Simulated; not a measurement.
# How far is this Zn4O from the hull?

Level of theory: DFT PBE, scalar-relativistic, plane waves, PAW. All cells share a 420 eV cutoff and Γ-centred k meshes spaced about 0.3 Å⁻¹ or finer (0.25 for metals, 2π included). No spin polarisation.

Formation energies are uncorrected and refer to the elements' standard structures at the same level (O₂ as a molecule).

These are static total energies at zero pressure.

The competitors are the elements and 3 reference phases of this chemical system (from databases or known types: Zn5O12, ZnO, ZnO2), relaxed at the same level; other known phases may be missing.

The candidate was reached from: random cell.

```
CELL_PARAMETERS angstrom
3.03970 0.00000 0.00000
-1.51985 2.63246 0.00000
0.00000 0.00000 9.03705
ATOMIC_POSITIONS crystal
Zn 0.00000 0.00000 0.01879
Zn 0.33333 0.66667 0.69995
Zn 0.66667 0.33333 0.46340
Zn 0.33333 0.66667 0.23631
O 0.00000 0.00000 0.80607
```

Problem. Into what would it decompose?

Solution. Its formation energy is -0.428 eV/atom. The lowest competing mixture at this composition is this:

```tsv
phase	space group	source	share of atoms	ΔE_f (eV/atom)
Zn	-	element	0.6000	-0.0039
ZnO	P6_3mc (No. 186)	COD	0.4000	-1.424
```

The lowest database cell of Zn (-0.0039) lies slightly below the reference, hence the non-zero entry.

The mixture lies at -0.572 eV/atom, and the candidate lies 144 meV/atom above it. The candidate matches no cell in the subsets of the Crystallography Open Database and the Materials Project at hand. It is metastable at best. Phonons aren't part of this comparison.
